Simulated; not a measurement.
## Calculated with an electronic-structure code: YbBi2PO4, single run

Run with:

```bash
dft run input.yaml --threads 1 --pin off --max-ram 2560MiB --backend cpu --events-out ev --progress --plain --runs-dir out
```

input.yaml:

```yaml
crystal:
  lattice:
    - [3.760843, 0.0, 0.0]
    - [0.0, 3.760843, 0.0]
    - [0.0, 0.0, 8.70268]
  atoms:
    - { symbol: P, position: [0.0, 0.0, 0.5] }
    - { symbol: Bi, position: [0.5, 0.5, 0.7194] }
    - { symbol: Bi, position: [0.5, 0.5, 0.2806] }
    - { symbol: O, position: [0.5, 0.0, 0.847] }
    - { symbol: O, position: [0.0, 0.5, 0.847] }
    - { symbol: O, position: [0.5, 0.0, 0.153] }
    - { symbol: O, position: [0.0, 0.5, 0.153] }
    - { symbol: Yb, position: [0.0, 0.0, 0.0] }
  symmetry: { tolerance: 0.0003 }
kpoints:
  mp_grid: { grid: [5, 5, 2], shift: [0, 0, 0] }
magnetization:
  spin_polarized: false
scf:
  occupations: { method: fermi_dirac, width: 0.1491 }
  max_iter: 60
hamiltonian:
  pseudopotentials: { kind: paw }
  xc: r2scan
basis:
  ecutwfc: "120 eV"
output:
  forces: true
  stress: true
  eigenvalues: true
```

Origin of the cell: a known structure type with other elements, at an estimated volume, so it need not be a known compound.

Output (shortened):

```
Warning: basis.ecutwfc = 120 eV is below the records' recommended 500 eV, and the density's cutoff is lower with it unless basis.ecutrho_ratio is high enough to keep the records' density cuto […]
band count auto-derived: 51, from the close of a first SCF at 50 (N_el = 83.0; filled up to band 42; 50 by the electrons, moments and atoms)
Pseudopotentials: kind: paw
Pseudopotential: P, paw, valence charge 5, recommended cutoff 500 eV (meta_gga), P.paw
Pseudopotential: Bi, paw, valence charge 15, recommended cutoff 500 eV (meta_gga), Bi.paw
Pseudopotential: O, paw, valence charge 6, recommended cutoff 500 eV (meta_gga), O.paw
Pseudopotential: Yb, paw, valence charge 24, recommended cutoff 500 eV (meta_gga), Yb.paw
Functional definition: r2SCAN
  exchange = r2scan_x(k0 = k0, k1 = k1, a1 = a1)
  correlation = r2scan_c
Crystal: 8 atoms, lattice volume = 123.090 Å³
[… 17 lines left out …]
Initial density: superposition of atomic densities (neutral atoms: chi_scale 0, normalization atom), corrected by the library's trained network
Functional: x = r2scan, c = r2scan; τ floored in thin density (d = 2e-4 eV/Å³)
SCF iter   1: F=—  HF=-41106.448054 eV  Δρ=9.35e-1  dr2=1.07e3  dr2_τ=1.45e1
SCF iter   2: F=—  HF=-40929.009349 eV  Δρ=3.27e-1  dr2=8.69e1  dr2_τ=1.33e1
SCF iter   3: F=—  HF=-40921.136196 eV  Δρ=1.19e-1  dr2=2.59e1  dr2_τ=6.33e-1
SCF iter   4: F=—  HF=-40911.597588 eV  Δρ=6.41e-2  dr2=3.39e0  dr2_τ=3.63e-2
[… 4 lines left out …]
SCF iter   9: F=—  HF=-40909.249639 eV  Δρ=1.77e-4  dr2=1.11e-4  dr2_τ=2.21e-6  defer=9
SCF iter  10: F=—  HF=-40909.249644 eV  Δρ=4.98e-5  dr2=8.40e-6  dr2_τ=2.18e-7  defer=9
SCF iter  11: F=—  HF=-40909.249649 eV  Δρ=1.00e-5  dr2=1.50e-7  dr2_τ=1.43e-8  defer=8
SCF iter  12: F=-40909.249649 eV  HF=-40909.249649 eV  Δρ=1.26e-6  dr2=3.33e-9  dr2_τ=6.42e-11
SCF 2 converged in 2 iterations: F = -40909.249649 eV  dr2 = 5.41e-10
SCF converged after 14 iterations (12 of them on 50 bands)
Free energy (F): -40909.249649 eV
Harris-Foulkes:  -40909.249649 eV  (|F-HF|=7.28e-11)
Internal energy: -40908.928627 eV  (E = F + TS)
E sigma→0 (E₀):  -40909.089138 eV
Entropy (-TS):   -0.321021 eV (-40.128 meV/atom)
Fermi energy:    11.830215 eV
[… 21 lines left out …]
  atom   4  O      0.000000     0.000000    -4.593375
  atom   5  O      0.000000     0.000000    -4.593375
  atom   6  O      0.000000     0.000000     4.593375
  atom   7  O      0.000000     0.000000     4.593375
  atom   8  Yb     0.000000     0.000000     0.000000
  max |Σ_I F_I| component: 1.78e-15 eV/Å
--- Stress (GPa, compression-positive) ---
       26.185673       0.000000       0.000000
        0.000000      26.185673       0.000000
        0.000000       0.000000      33.772986
  P = ⅓ Tr σ = 28.7148 GPa (287.148 kbar)
```

Why shouldn't this run be trusted?

It holds a cutoff far too low: `basis.ecutwfc` typed as "120 eV". The calculation finished and met its thresholds. Its numbers aren't properties of the system.

The run took 3 s on 1 thread of Intel(R) Xeon(R) 6975P-C (Granite Rapids) (shared host), peak memory 0.47 GiB, from the program's own first density.
